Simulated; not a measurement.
Al5Ni and its competing phases

These are results of DFT PBE, scalar-relativistic, plane waves, PAW, not measurements. Settings: cutoff 420 eV, Γ-centred meshes spaced at most about 0.3 Å⁻¹, and about 0.25 Å⁻¹ or finer for metals (2π included), Gaussian smearing. No spin polarisation.

Formation energies are uncorrected and refer to the elements' standard structures at the same level.

Temperature and zero-point effects are left out.

The competitors are the elements and 7 reference phases of this chemical system (from databases or known types: Al3Ni, Al3Ni2, Al3Ni5, Al4Ni3, AlNi, AlNi2, AlNi3), relaxed at the same level; other known phases may be missing.

The candidate was reached from: Al and Ni ordered on hcp sites.

```
CELL_PARAMETERS angstrom
2.83519 0.00000 0.00000
-1.41760 2.45535 0.00000
0.00000 0.00000 13.13094
ATOMIC_POSITIONS crystal
Al 0.00000 0.00000 0.68072
Al 0.00000 0.00000 0.31928
Al 0.33333 0.66667 0.85867
Al 0.33333 0.66667 0.14133
Al 0.33333 0.66667 0.50000
Ni 0.00000 0.00000 0.00000
```

The lowest competing mixture at this composition:

```tsv
phase	space group	source	share of atoms	ΔE_f (eV/atom)
Al	-	element	0.3333	0.000
Al3Ni	Pnma (No. 62)	Materials Project	0.6667	-0.406
```

Problem. What are the hull's energy here, the candidate's formation energy and its margin?

Solution. The hull lies at -0.271 eV/atom, the weighted sum of the last column. The candidate has -0.121 eV/atom, which is 150 meV/atom above it. The candidate matches no cell in the subsets of the Crystallography Open Database and the Materials Project at hand. It is metastable at best. Whether it is a true minimum wasn't tested by phonons.
